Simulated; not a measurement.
Phonons of a relaxed structure of PbSe by density-functional perturbation theory (low response-accuracy setting, no LO–TO term) at Γ and zone-boundary points with q components 0 or ½ of the primitive reciprocal vectors. Calculation: PBE (plane waves to 420 eV, PAW, scalar-relativistic). Γ-centred k-mesh 10×10×10, Fermi–Dirac smearing 0.05 eV. The values are rounded to 5 cm⁻¹; in metals and narrow-gap cells they move by 10 % and more with mesh and smearing.

```yaml
crystal:
  lattice:
    - [0.00000, 3.10844, 3.10844]
    - [3.10844, 0.00000, 3.10844]
    - [3.10844, 3.10844, 0.00000]
  atoms:
    - { symbol: Pb, position: [0.50000, 0.50000, 0.50000] }
    - { symbol: Se, position: [0.00000, 0.00000, 0.00000] }
```

Space group Fm-3m (No. 225), rock salt type.

Question: Is this structure dynamically stable at those wavevectors?

Answer: No instability shows at these points (nothing beyond 15i cm⁻¹, the threshold used here). Other wavevectors were not sampled, so this does not prove stability.

Question: Give the phonon wavenumbers.

Answer: 
```
q            wavenumbers (cm⁻¹; i marks imaginary)
-----------  -------------------------------------
Γ                                  0 (×3), 30 (×3)
L (½, 0, 0)             50 (×2), 95, 115 (×2), 135
X (½, ½, 0)               30 (×2), 40, 65 (×2), 80
```

No spin polarisation in the result.
